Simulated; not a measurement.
## Ca$_{2}$AlPd$_{2}$: settings compared

Launch command:

```bash
dft run input.yaml --threads 1 --pin off --max-ram 2560MiB --backend cpu --events-out ev --progress --plain --runs-dir out
```

input.yaml:

```yaml
crystal:
  lattice:
    - [-0.037572, 5.811087, -0.023531]
    - [4.843092, -2.938174, 0.13215]
    - [1.4375, 0.019886, -7.532841]
  atoms:
    - { symbol: Pd, position: [0.268328, 0.213465, 0.010775] }
    - { symbol: Pd, position: [0.017315, 0.736189, 0.524401] }
    - { symbol: Pd, position: [0.735192, 0.73336, 0.016464] }
    - { symbol: Ca, position: [0.002228, 0.282745, 0.491524] }
    - { symbol: Al, position: [0.145012, 0.021911, 0.732688] }
    - { symbol: Al, position: [0.910121, 0.012998, 0.251246] }
    - { symbol: Ca, position: [0.459684, 0.669795, 0.650178] }
    - { symbol: Ca, position: [0.78882, 0.32133, 0.830467] }
    - { symbol: Pd, position: [0.489735, 0.311993, 0.356738] }
    - { symbol: Ca, position: [0.280563, 0.74997, 0.141015] }
kpoints:
  mp_grid: { grid: [4, 4, 3], shift: [0.0, 0.5, 0.5] }
magnetization:
  spin_polarized: false
scf:
  occupations: { method: gaussian, width: 0.0102 }
hamiltonian:
  pseudopotentials: { kind: paw }
  xc: pbe
basis:
  ecutwfc: 420
output:
  forces: true
  stress: true
  eigenvalues: true
```

Origin of the cell: a cell with a point defect, so it need not be a known compound.

Output of this run (shortened):

```
Pseudopotentials: kind: paw
Pseudopotential: Pd, paw, valence charge 18, recommended cutoff 420 eV (normal), Pd.paw
Pseudopotential: Ca, paw, valence charge 10, recommended cutoff 420 eV (normal), Ca.paw
Pseudopotential: Al, paw, valence charge 3, recommended cutoff 420 eV (normal), Al.paw
Functional definition: PBE
  exchange = pbe_x(kappa = kappa, mu = beta*pi^2/3)
  correlation = pbe_c(beta = beta)
Crystal: 10 atoms, lattice volume = 212.172 Å³
Basis set: ecut = 420 eV, 4153 PW (Γ), exchange–correlation on 80×80×108 points (8 copies of the dense FFT grid, shifted against one another)
Bands: 71, of which v1, the nominal top of the filled ones, is band 59 counted from 1 (58 counted from 0)
Symmetry: 1 space group operations
Space group: P1 (ITA 1), of the structure as read, at distance tolerance 6.0e-5 Å
[… 7 lines left out …]
Initial density: superposition of atomic densities (neutral atoms: chi_scale 0, normalization atom), corrected by the library's trained network
Functional: x = pbe(κ = 0.804, μ = 0.219515), c = pbe(β = 0.066725)
SCF iter   1: F=—  HF=-36235.970902 eV  Δρ=4.52e-3  dr2=1.35e-1  defer=23
SCF iter   2: F=—  HF=-36235.965405 eV  Δρ=2.01e-3  dr2=1.64e-2  defer=138
SCF iter   3: F=—  HF=-36235.963629 eV  Δρ=8.21e-4  dr2=3.13e-3  defer=90
SCF iter   4: F=—  HF=-36235.963251 eV  Δρ=2.36e-4  dr2=2.18e-4  defer=90
SCF iter   5: F=—  HF=-36235.963233 eV  Δρ=6.84e-5  dr2=1.82e-5  defer=90
SCF iter   6: F=—  HF=-36235.963421 eV  Δρ=2.94e-5  dr2=2.60e-6  defer=90
SCF iter   7: F=—  HF=-36235.963421 eV  Δρ=1.22e-5  dr2=4.60e-7  defer=90
SCF iter   8: F=-36235.963421 eV  HF=-36235.963421 eV  Δρ=2.83e-6  dr2=2.64e-8
SCF 1 converged in 8 iterations: F = -36235.963421 eV  dr2 = 2.64e-8
SCF converged after 8 iterations
Free energy (F): -36235.963421 eV
Harris-Foulkes:  -36235.963421 eV  (|F-HF|=9.47e-9)
Internal energy: -36235.963417 eV  (E = F + TS)
E sigma→0 (E₀):  -36235.963419 eV
Entropy (-TS):   -0.000004 eV (-0.000 meV/atom)
Fermi energy:    10.917005 eV
--- Per-component energies (eV) ---
  E_band       = -1610.975437
  E_kinetic    = 3231.000622
  E_local      = -14400.485995  (includes V_loc(G=0)·N_el)
  E_nonlocal   = 1145.125528
  E_hartree    = 5798.968961
  E_xc         = -1307.818145
  E_vxc        = -1595.104149  (∫ρ·V_xc dr)
  E_paw        = -19372.193856  (= ΣΔE_a)
  E_vpaw       = -1589.449199  (= ΣTr[D̂ρ^β])
  E_aug_tail   = 0.000784  (compensation charges beyond the density's cutoff)
  E_ewald      = -11330.561316
  E_smearing   = -0.000004  (= −TS)
  Σ components = -36235.963421   (vs F -36235.963421, Δ=0.00e0)
--- Forces (eV/Å), atoms counted from 1 ---
  atom   1  Pd     1.081788    -0.319234     0.522452
  atom   2  Pd     0.089286    -0.908648     1.642757
  atom   3  Pd    -0.281461     0.277732     0.545941
[… 2 lines left out …]
  atom   6  Al    -2.494452     0.479789     1.583935
  atom   7  Ca     0.930208     1.167563    -0.442428
  atom   8  Ca    -0.042775    -0.350847    -1.660666
  atom   9  Pd     0.177544    -0.149550    -0.019313
  atom  10  Ca    -0.120082     0.019349    -0.181749
  max |Σ_I F_I| component: 4.66e-5 eV/Å
--- Stress (GPa, compression-positive) ---
        9.083365      -0.031730      -4.072978
       -0.031730       1.251539       0.283589
       -4.072978       0.283590       8.004617
  P = ⅓ Tr σ = 6.1132 GPa (61.132 kbar)
```

The same input was run again with these changes:

1. `scf.initial_density.chi_scale` default → 0.3; `basis.ecutwfc` 420 → "550 eV"
2. `kpoints.mp_grid.shift` [0.0, 0.5, 0.5] → [0.5, 0.5, 0.5]; `basis.xc_grid` default → 3
3. `total_charge` default → -1
4. `scf.max_iter` default → "yes please"

```tsv
run	end	SCF iterations	P (GPa)	max force component (eV/Å)	moment (μB)	ΔE(σ→0) (meV/atom)
base	converged	8	6.11	2.623	–	0
1	converged	13	6.11	2.623	–	-1.20
2	converged	8	6.10	2.536	–	1.81
3	converged	9	–	2.539	–	–
4	input refused	0	–	–	–	–
```

Energies are compared only where functional, datasets, charge and starting cell are the same.

Caveats of the base run: the k mesh is coarse if the cell is a metal.

Run 3: charged cell with a uniform background, whose pressure depends on convention; no moments, though an odd count or open d shells may carry them.

The base run ran for 59 s of wall time on 1 CPU thread(s) of a shared host, from the program's own first density.
